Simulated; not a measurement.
YbNi$_{2}$P$_{2}$ in space group I4/mmm (No. 139; Yb on 2a, P on 4e, Ni on 4d) at seven volumes, PBEsol in a plane-wave PAW code, shape and atoms relaxed at each. One row is withheld.

| V (Å³/atom) | P (GPa) |
|---|---|
| 12.211 | 17.78 |
| 12.613 | 10.78 |
| 13.016 | 4.92 |
| 13.419 | 0.01 |
| 13.821 | -4.11 |
| 14.224 | ? |
| 14.626 | -10.33 |

Fit the shown pressures and predict the withheld one.

P = (3/2)B₀(x^(7/2) − x^(5/2))[1 + (3/4)(B′ − 4)(x − 1)] with x = (V₀/V)^(2/3). Least squares on the six rows gives V₀ = 13.419 Å³/atom, B₀ = 149 GPa, B′ = 4.99. At V = 14.224, x = 0.9619 and P = -7.51 GPa. The run itself gave -7.51 GPa.

The workflow started from an entry of the Crystallography Open Database (COD). Whether it is the stable phase at ambient conditions was not checked. The cell was relaxed with PBEsol under the symmetry of its start; its stability against distortions is not shown here. The workflow began spin-polarised and lost its moments. The 4f shell is in the valence. No Hubbard U is applied. Spin–orbit coupling is left out wherever it is not named.

Potentials: the later of the program's two PAW sets.
